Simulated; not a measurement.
CaF$_{2}$ (fluorite, Fm-3m) at seven volumes, DFT-PBE with PAW potentials, scaled uniformly. One row is withheld.

```tsv
V (Å³/atom)	P (GPa)	gap on the k-mesh (eV)
12.692	9.03	7.73
13.110	5.51	7.53
13.529	2.53	7.34
13.947	0.00	7.16
14.366	?	?
14.784	-3.96	6.83
15.202	-5.51	6.67
```

Problem. Fit the shown pressures and predict the withheld one.

Solution. P = (3/2)B₀(x^(7/2) − x^(5/2))[1 + (3/4)(B′ − 4)(x − 1)] with x = (V₀/V)^(2/3). Least squares on the six rows gives V₀ = 13.948 Å³/atom, B₀ = 77.5 GPa, B′ = 4.47. At V = 14.366, x = 0.9805 and P = -2.14 GPa. The run itself gave -2.14 GPa.

Problem. Do the same for the gap.

Solution. A parabola in y = ln(V/V₀) gives E_g = 7.16 + (-5.8)y + (2)y² eV; at y = 0.0295 that is 6.99 eV. The run gave 6.99 eV.

The cell was relaxed with PBE under the symmetry of its start.

Potentials: the later of the program's two PAW sets.
